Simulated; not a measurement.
A short materials screen. In a thin channel the quantum capacitance, set by the electron mass, adds in series to the gate capacitance; very light electrons are fast, yet the gate can induce few of them.

The yardstick is GaAs. One subband of a single, nearly isotropic valley at Γ. EOT 0.8 nm (C_ox = 4.32 μF/cm²), overdrive 0.4 V, degenerate ballistic limit.

Where the numbers come from: electron mass: r²SCAN, band-edge curvature, harmonic mean of principal masses; gap: HSE06, on its own or a semilocal cell. Cells of the HSE06 gaps: the r²SCAN cell for Na2CO3 (C2/m, mS24), Cd2SeS (P3m1, hP4); its own cell for 4H-ZnS, GaAs.

Runs started from generated or typed cells of the structure named: GaAs. Whether these are the forms stable at ambient conditions was not checked: Na2CO3 (C2/m, mS24). No claim is made that these are known or stable phases: Cd2SeS (P3m1, hP4). Spin–orbit coupling is left out unless named; in separate runs it moves the gap by GaAs −0.10 eV (r²SCAN), Cd2SeS (P3m1, hP4) −0.10 eV (r²SCAN).

| crystal | electron mass (mₑ) | E_g (eV) |
|---|---|---|
| Na2CO3 (C2/m, mS24) | 0.61 | 6.01 |
| 4H-ZnS | 0.19 | 3.32 |
| GaAs (zinc blende), reference | 0.051 | 1.29 |
| Cd2SeS (P3m1, hP4) | 0.13 | 1.70 |

Model: C_q = e²m/2πħ² = 33.5 μF/cm² × m, forward-moving states alone being filled; n = V/(e(1/C_ox + 1/C_q)) = 6.24 × V/(1/C_ox + 1/C_q); v = (4/3π) ħk_F/m with k_F = √(4πn) for forward-moving states, = 0.1742 × √n/m; I = e n v = 0.1602 × n × v.

**Question.** From the table, find C_q, sheet density, velocity and current for Na2CO3 (C2/m, mS24).

**Answer.** 
1. C_q = 33.5 × 0.61 = 20.4 μF/cm²
2. n = 6.24 × 0.4/(1/4.32 + 1/20.4) = 8.90 × 10¹² cm⁻²
3. v = 0.1742 × √8.90/0.61 = 0.852 × 10⁷ cm/s
4. I = 0.1602 × 8.90 × 0.852 = 1.2 mA/μm

**Question.** Rank all rows by current, highest first.

**Answer.** The same steps for every row:

| crystal | C_q (μF/cm²) | sheet density (10¹² cm⁻²) | velocity (10⁷ cm/s) | current (mA/μm) |
|---|---|---|---|---|
| Na2CO3 (C2/m, mS24) | 20.4 | 8.90 | 0.852 | 1.2 |
| 4H-ZnS | 6.37 | 6.43 | 2.32 | 2.4 |
| GaAs (zinc blende), reference | 1.71 | 3.06 | 5.98 | 2.9 |
| Cd2SeS (P3m1, hP4) | 4.36 | 5.42 | 3.12 | 2.7 |

Ranking by current, highest first: GaAs (2.9 ± 0.23) ≈ Cd2SeS (P3m1, hP4) (2.7 ± 0.23) ≈ 4H-ZnS (2.4 ± 0.22), Na2CO3 (C2/m, mS24) (1.2 ± 0.14). The ± follows from allowances picked for this note (electron mass 12 %, 8 % for the model), carried to first order and added in quadrature; ≈ joins neighbours closer than their two ± added in quadrature. At the edge of that rule, so that a last digit could turn the call: Cd2SeS (P3m1, hP4) and 4H-ZnS. On this figure 0 of 3 candidates do clearly better than the reference.

Confinement and nonparabolicity raise real masses, and scattering, contacts and upper valleys are left out. Masses from a level that shrinks the gap run light. HSE06 gaps come from coarse meshes and special points. Where several phases of a formula are at hand, those over 0.1 eV/atom above the lowest were not drawn (by r²SCAN where it compared them, else by the largest value; a layered or molecular lowest phase counts only with a dispersion term); other phases could lie lower still. Crystals of Pb, Bi, Tl or Hg, those whose gap spin–orbit coupling moves by over 0.3 eV, and those of Te, I or Sb with no such test at hand were not drawn. The rows are a sample and no shortlist: familiar crystals first, some related and some not, whatever their agreement with measurement; tables with many equal figures were not kept. Limits of the draw: one nearly isotropic valley at Γ, gap of 0.6 to 7 eV, mass under 1 mₑ; for masses, a gap over 0.6 eV at their level; no unfamiliar magnets, and cubic perovskites only if shown or known to be stable. As a rule kept out of such tables: 4f compounds, open-shell compounds run without a Hubbard term, cells found unstable in the tests at hand, cells close to a higher symmetry, and runs set to a pressure or over 12 % in volume from the crystal's fullest run.
